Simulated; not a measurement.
Computed with an electronic-structure code (plane waves, PAW, 420 eV cutoff): PBEsol, scalar-relativistic, collinear spin, Γ-centred 8×8×8 mesh, 0.05 eV Gaussian smearing; PAW files: the program's generated set soft_2.

A crystal of composition X3Co, relaxed at this level of theory, gives this pattern between 10° and 80°.

Cu Kα1 powder pattern (kinematic, no thermal factors).
2θ (°) (relative intensity): 18.97 (13), 26.96 (12), 33.17 (100), 38.49 (51), 43.25 (7), 47.62 (6), 55.57 (36), 59.27 (4), 62.83 (3), 66.27 (43), 69.63 (12), 72.92 (2), 76.15 (3)

Task: Which lattice and cell does the pattern come from?

Result: Cubic, space group Pm-3m (No. 221), a = 4.674 Å, b = 4.674 Å, c = 4.674 Å, α = 90.00°, β = 90.00°, γ = 90.00°. The line positions fix the lattice at most, not the space group, and lines under 1 % of the strongest aren't listed; this is the group of the computed cell.

The calculation on X3Co, where X is one element, gave:

```yaml
Band_gap: zero (metallic)
Density_of_states_at_the_Fermi_level: 1.8 states/(eV·atom)
Magnetic_state: ferromagnetic (the only order tried)
Site_spin_moments: Co 1.44 μB
Spin_moment_of_the_cell: 1.62 μB
f_electrons_orthogonalised_atomic_orbitals: X 0.59
Formation_energy_from_the_elements_0_K_uncorrected: 0.40 eV/atom (unstable against the elements)
Bulk_modulus_Birch–Murnaghan: 72 GPa
```

Sites: X on 3c, Co on 1a.

Task: Which element is X?
A. Pa
B. Ac
C. Th
D. Ra

Result: C. X is Th, so the compound is Th3Co.

This is a trial structure made by placing the elements on a prototype's sites, so it needn't be the stable form.

 Spin–orbit coupling, which matters for such heavy elements, is left out. The run wasn't fully tested for a lower electronic state. Site moments are of spin, integrated over atomic spheres. No antiparallel order was tried.

Cost: 5 of the runs behind this (inputs of 4 atoms) took 11 to 20 s of wall time each (median 11 s), on 4 threads (processor not recorded). The program was a development build.
